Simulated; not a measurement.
Input deck for the program, then the block of the output on the nuclei.

The cell is a diffraction structure from the COD, ions relaxed with PBE at fixed cell.

```yaml
crystal:
  lattice:
    - [8.1849, 0.0, 0.0]
    - [0.0, 10.3302, 0.0]
    - [0.0, 0.0, 4.7112]
  atoms:
    - { symbol: Cs, position: [0.3901404814, 0.8329790535, 0.5] }
    - { symbol: Cs, position: [0.6098595186, 0.1670209465, 0.5] }
    - { symbol: Cs, position: [0.8901404814, 0.6670209465, 0.5] }
    - { symbol: Cs, position: [0.1098595186, 0.3329790535, 0.5] }
    - { symbol: Hg, position: [0.5, 0.5, 0.0] }
    - { symbol: Hg, position: [0.0, 0.0, 0.0] }
    - { symbol: Se, position: [0.226395818, 0.5956455217, 0.0] }
    - { symbol: Se, position: [0.773604182, 0.4043544783, 0.0] }
    - { symbol: Se, position: [0.726395818, 0.9043544783, 0.0] }
    - { symbol: Se, position: [0.273604182, 0.0956455217, 0.0] }
kpoints:
  mp_grid: { grid: [4, 3, 6] }
scf:
  occupations: { method: fermi_dirac, width: 0.02 }
hamiltonian:
  xc: r2scan
  pseudopotentials: { kind: paw }
output:
  forces: true
  stress: true
  populations: true
  efg:
    quadrupole_moments_barn: { Cs: -0.00343, Hg: 0.387 }
    contact_densities: true
```

```sh
dft run input.yaml --threads 1 --pin off --max-ram 3072MiB --backend cpu --events-out ev --progress --plain --runs-dir out
```

Of the output, the block on the nuclei alone is shown; the set-up, the SCF iterations, energies, forces and stress are cut.

```
--- PAW observables at the nuclei: V_zz in 10²¹ V/m², potentials from the cell's mean, atoms counted from 1 ---
  atom   1  Cs V_zz =    +7.791032   η = 0.2823   by run symmetry: allowed   C_q = -0.6462 MHz
            electrostatic potential = -9373.256035 V   contact ρ = 1899494.762347 e/Å³
  atom   2  Cs V_zz =    +7.791032   η = 0.2823   by run symmetry: allowed   C_q = -0.6462 MHz
            electrostatic potential = -9373.256035 V   contact ρ = 1899494.762347 e/Å³
  atom   3  Cs V_zz =    +7.791032   η = 0.2823   by run symmetry: allowed   C_q = -0.6462 MHz
            electrostatic potential = -9373.256035 V   contact ρ = 1899494.762347 e/Å³
  atom   4  Cs V_zz =    +7.791032   η = 0.2823   by run symmetry: allowed   C_q = -0.6462 MHz
            electrostatic potential = -9373.256035 V   contact ρ = 1899494.762347 e/Å³
  atom   5  Hg V_zz =   -71.149202   η = 0.0159   by run symmetry: allowed   C_q = -665.7871 MHz
            electrostatic potential = -16785.201987 V   contact ρ = 14123355.728449 e/Å³
  atom   6  Hg V_zz =   -71.149202   η = 0.0159   by run symmetry: allowed   C_q = -665.7871 MHz
            electrostatic potential = -16785.201987 V   contact ρ = 14123355.728449 e/Å³
  atom   7  Se V_zz =   +37.307632   η = 0.0126   by run symmetry: allowed
            electrostatic potential = -4709.864294 V   contact ρ = 262655.579752 e/Å³
  atom   8  Se V_zz =   +37.307632   η = 0.0126   by run symmetry: allowed
            electrostatic potential = -4709.864294 V   contact ρ = 262655.579752 e/Å³
  atom   9  Se V_zz =   +37.307632   η = 0.0126   by run symmetry: allowed
            electrostatic potential = -4709.864294 V   contact ρ = 262655.579752 e/Å³
  atom  10  Se V_zz =   +37.307632   η = 0.0126   by run symmetry: allowed
            electrostatic potential = -4709.864294 V   contact ρ = 262655.579752 e/Å³
```

Hardware: 1 thread of Arm Neoverse V1 (aarch64; 8 cores open to the job, memory cap 3.0 GiB, no GPU), a shared host with a load of 0.6 a core. Wall time 2.6 min, CPU time 2.6 min, peak memory 1.7 GiB.

Spin–orbit coupling is left out, which by the program's warning shifts gradients at and beside heavy atoms such as Hg by some per cent, and by up to a factor of two.
